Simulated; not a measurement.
Structure search for ErCl

Theory: DFT PBE, scalar-relativistic, plane waves, PAW, and for the lanthanide a 4f-in-core norm-conserving potential. Settings: cutoff 770 eV, Γ-centred meshes spaced at most about 0.3 Å⁻¹, and about 0.25 Å⁻¹ or finer for metals (2π included), Gaussian smearing. No spin polarisation.

The zero of energy is the elements' standard structures at the same level (Cl₂ as a molecule); no fitted shifts are applied.

These are static total energies at zero pressure. Larger cells and other orderings weren't all tried, so the list isn't exhaustive. The k mesh leaves some 4 meV/atom of noise in the energy of each metallic cell.

Invented guesses were relaxed alike, and ends that match in structure were merged. ΔE counts from the first row. Coordination counts Cl atoms around Er (those within 1.25 times the shortest such distance or 1.15 times the sum of covalent radii, 1.27 where that leaves under three). The ends were matched against large subsets of the Crystallography Open Database and the Materials Project, so a missing match doesn't prove that a structure is unreported.

```
#        reached from               type and space group  atoms  Å³/atom  coordination  ΔE (meV/atom)  gap on mesh (eV)  in databases                                                checks
1    TiO type (P-6m2)  tungsten carbide, P-6m2 (No. 187)      2     22.3          Er 6              0              0.00      no match  no imaginary mode at Γ (other wave vectors untested)
2   PrSb type (Fm-3m)         rock salt, Fm-3m (No. 225)      2     21.0          Er 6            342              0.00      no match                                                     -
3   SiGe type (F-43m)       zinc blende, F-43m (No. 216)      2     29.0          Er 4            433              0.00      no match                                                     -
4   NbRu type (Pm-3m)  caesium chloride, Pm-3m (No. 221)      2     20.6          Er 8            438              0.00      no match                                                     -
5  TlPt type (P6/mmm)                   P6/mmm (No. 191)      6     28.6          Er 6            496              0.00      no match                                                     -
```

The lowest: Space group P-6m2 (No. 187), hexagonal, a = 3.442 Å, c = 4.345 Å. Er has 6 Cl at 2.94 Å and 6 Er at 3.44 Å; Cl has 6 Er at 2.94 Å and 6 Cl at 3.44 Å. Its energy over the elements is −1.26 eV/atom. It lies below the elements, which doesn't yet make it stable against other compounds or structures. An observed structure of this formula, if there is one, may be missing.

Space group P-6m2 (No. 187). a = 3.442 Å, b = 3.442 Å, c = 4.345 Å, α = 90.00°, β = 90.00°, γ = 120.00°
| atom | site | symmetry | x | y | z |
| --- | --- | --- | --- | --- | --- |
| Er | 1b | -6m2 | 0.0000 | 0.0000 | 0.5000 |
| Cl | 1e | -6m2 | 0.6667 | 0.3333 | 0.0000 |

The second: Space group Fm-3m (No. 225), cubic, a = 5.516 Å. Er has 6 Cl at 2.76 Å; around Cl lie 6 Er at 2.76 Å. Counting Cl atoms around Er, the first and the second both have Er 6. Cells relaxed within their symmetry can be saddle points.

```xyz
2
Lattice="0.0000 2.7579 2.7579 2.7579 0.0000 2.7579 2.7579 2.7579 0.0000" Properties=species:S:1:pos:R:3 pbc="T T T"
Er    0.0000    0.0000    0.0000
Cl    2.7579    2.7579    2.7579
```

Some types were kept out of the candidates beforehand, so the set may lack a known form.

The lanthanide is trivalent by construction, without f bands, f moments or other valences. The reference runs of the other elements, and any phases without the lanthanide, used 420 eV, which shifts energies against them by under 10 meV/atom. The lanthanide's reference is the lowest of its hcp, dhcp and fcc cells.
